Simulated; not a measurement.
# Notes on Nb3Ga

```
Ga Nb
1.0
     4.92055    0.00000    0.00000
     0.00000    4.92055    0.00000
     0.00000    0.00000    4.92055
Ga Nb
2 6
Direct
  0.00000 0.00000 0.00000
  0.50000 0.50000 0.50000
  0.25000 0.00000 0.50000
  0.50000 0.75000 0.00000
  0.75000 0.00000 0.50000
  0.50000 0.25000 0.00000
  0.00000 0.50000 0.75000
  0.00000 0.50000 0.25000
```

Method: r2SCAN, no spin polarisation; PAW, plane waves to 500 eV, 5×5×5 Γ-centred mesh, cold occupations (width 0.0201 eV), atoms fixed.

Metal or insulator?

It is a metal, with about 7.8 states/eV a cell as the mean within 0.25 eV of the Fermi level, mostly Nb d (84 %).

What do density and ELF say about some of the short contacts?

Nb–Nb at 2.46 Å: least valence density 0.58 e/Å³ and ELF 0.28 there. Ga–Nb at 2.75 Å: least valence density 0.28 e/Å³ and ELF 0.23 there. Both are smooth PAW fields, read partly inside the augmentation spheres.

Which element gives electrons and which takes them?

Bader charges in e: Nb +0.29, Ga -0.86. In the mean Nb gives up most and Ga takes most.

Is it stable against the elements?

-0.02 eV an atom against the elements' usual phases (free molecules for gases, crystals otherwise, with no correction for O₂ or N₂), too near zero to call. Relaxing would lower it.

Origin: a known structure type with other elements, at an estimated volume, so it need not be a known compound. Caveats: atoms or cell far from equilibrium.

Time and hardware: the run behind this (8 atoms in its input) needed 94 s of wall time on one thread (processor not recorded). The program was a development build.
